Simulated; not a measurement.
Here is the system:

ZrO2:
```yaml
crystal:
  lattice:
    - [0.00000, 2.54470, 2.54470]
    - [2.54470, 0.00000, 2.54470]
    - [2.54470, 2.54470, 0.00000]
  atoms:
    - { symbol: Zr, position: [0.00000, 0.00000, 0.00000] }
    - { symbol: O, position: [0.25000, 0.25000, 0.25000] }
    - { symbol: O, position: [0.75000, 0.75000, 0.75000] }
```

This is the r²SCAN-relaxed structure.

### Question
All from the unnamed program at the r²SCAN level (PAW), unless another level is named. Give the Bader charges.

### Answer
Zr +2.72, O -1.36 e.

Space group Fm-3m (fluorite). This is a known high-temperature phase of the composition, computed here at zero pressure and temperature. The cell was relaxed with r²SCAN under the symmetry of its start; whether a distortion lowers the energy is not shown. No spin polarisation was allowed.

Potentials: the later of the program's two PAW sets.
